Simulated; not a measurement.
## Polymorphs of Be₃V

The calculation used DFT PBE, scalar-relativistic, plane waves, PAW. Settings: cutoff 420 eV, Γ-centred meshes spaced at most about 0.3 Å⁻¹, and about 0.25 Å⁻¹ or finer for metals (2π included), Gaussian smearing. Spin is collinear in cells that carry moments; the others ran without spin or lost their moments.

Formation energies are uncorrected and refer to the elements' standard structures at the same level.

All energies are static (0 K, no zero-point motion). The comparison covers the computed candidates alone. Another magnetic order may lie lower.

Invented guesses were relaxed alike, and ends that match in structure, energy and magnetic state were merged. ΔE counts from the first row. Coordination counts all near atoms (those within 1.25 times the shortest distance at each site; a plus sign parts nearer from farther groups). The ends were matched against large subsets of the Crystallography Open Database and the Materials Project, so a missing match doesn't prove that a structure is unreported.

```
#                   reached from               type and space group  atoms  Å³/atom   coordination  ΔE (meV/atom)  gap on mesh (eV)           moments  in databases                               checks
1             Ta3Pt type (Pm-3m)      Cu3Au (L1_2), Pm-3m (No. 221)      4      9.5    Be 12, V 12              0              0.00              none      no match  no imaginary mode on a 2×2×2 q mesh
2  Ni3Sn (D0_19) type (P6_3/mmc)  Ni3Sn (D0_19), P6_3/mmc (No. 194)      8      9.3    Be 12, V 12             20              0.00              none      no match                                    -
3             ScCu3 type (Fm-3m)       BiF3 (D0_3), Fm-3m (No. 225)      4      9.5  Be 8+6, V 8+6            211              0.00  parallel, 0.8 μB             -                                    -
```

The lowest: Space group Pm-3m (No. 221), cubic, a = 3.363 Å. Be is surrounded by 4 V at 2.38 Å and 8 Be at 2.38 Å; V has 12 Be at 2.38 Å and 6 V at 3.36 Å. Its energy over the elements is −0.11 eV/atom. Whether it is stable depends on the other phases of the system, which aren't compared here. An observed structure of this formula, if there is one, may be missing.

```yaml
crystal:
  lattice:
    - [3.36253, 0.00000, 0.00000]
    - [0.00000, 3.36253, 0.00000]
    - [0.00000, 0.00000, 3.36253]
  atoms:
    - { symbol: Be, position: [0.00000, 0.50000, 0.50000] }
    - { symbol: Be, position: [0.50000, 0.00000, 0.50000] }
    - { symbol: Be, position: [0.50000, 0.50000, 0.00000] }
    - { symbol: V, position: [0.00000, 0.00000, 0.00000] }
```

The second: Space group P6_3/mmc (No. 194), hexagonal, a = 4.868 Å, c = 3.640 Å. Around Be lie 6 Be at 2.24–2.26 Å, 4 V at 2.36–2.44 Å and 2 Be at 2.61 Å; V is surrounded by 12 Be at 2.36–2.44 Å and 6 V at 3.35 Å. Counting all near atoms, the first and the second both have Be 12, V 12. Shaken at random and relaxed again, row 1 came back. Cells without such a test can be saddle points.

```
Be V
1.0
     4.86799    0.00000    0.00000
    -2.43400    4.21581    0.00000
     0.00000    0.00000    3.64044
Be V
6 2
Direct
  0.84542 0.69084 0.25000
  0.15458 0.84542 0.75000
  0.30916 0.15458 0.25000
  0.15458 0.30916 0.75000
  0.84542 0.15458 0.25000
  0.69084 0.84542 0.75000
  0.33333 0.66667 0.25000
  0.66667 0.33333 0.75000
```

Some types were kept out of the candidates beforehand, so the set may lack a known form.
